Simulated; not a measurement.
An input:

Input:
```yaml
crystal:
  lattice:
    - [3.3966922261, 0.0, 0.0]
    - [-1.6983461131, 2.9416217567, 0.0]
    - [0.0, 0.0, 5.9647728844]
  atoms:
    - { symbol: In, position: [0.6666666667, 0.3333333333, 0.7620824822] }
    - { symbol: In, position: [0.3333333333, 0.6666666667, 0.2379175178] }
    - { symbol: O, position: [0.6666666667, 0.3333333333, 0.3477101376] }
    - { symbol: O, position: [0.3333333333, 0.6666666667, 0.6522898624] }
    - { symbol: O, position: [0.0, 0.0, 0.0] }
kpoints:
  mp_grid: { grid: [9, 9, 5] }
basis: { xc_grid: 2 }
hamiltonian:
  xc: lda
  pseudopotentials: { paw: { folder: ./paw }, kind: paw }
scf:
  occupations: { method: gaussian, width: 0.01 }
relax:
  f_tol: 0.002
  max_steps: 60
  cell: { stress_tol: 0.03 }
output: { eigenvalues: true }
```

Task: How many symmetry operations and irreducible k-points will the run report?

Result: 12 operations, 50 of 405 k-points.

Task: With a cutoff of 420 eV, how many plane waves at Γ?

Result: 1159.

It took around 12 core-seconds (rough) on shared server cores.

Space group P-3m1 (La2O3 or Ni2Al3 type). The start of the workflow was typed in or built on a structure type; neither database checked (COD, Materials Project) lists it. It is not the phase usual at ambient conditions (space group No. 206). The LDA relaxation kept the symmetry of its start; its stability against distortions is not shown here.

Potentials: the earlier of the program's two PAW sets. The files were generated under PBE; for other functionals the program regenerates the frozen cores, and for LDA and PBEsol the local potential too.

The program is a plane-wave DFT code.
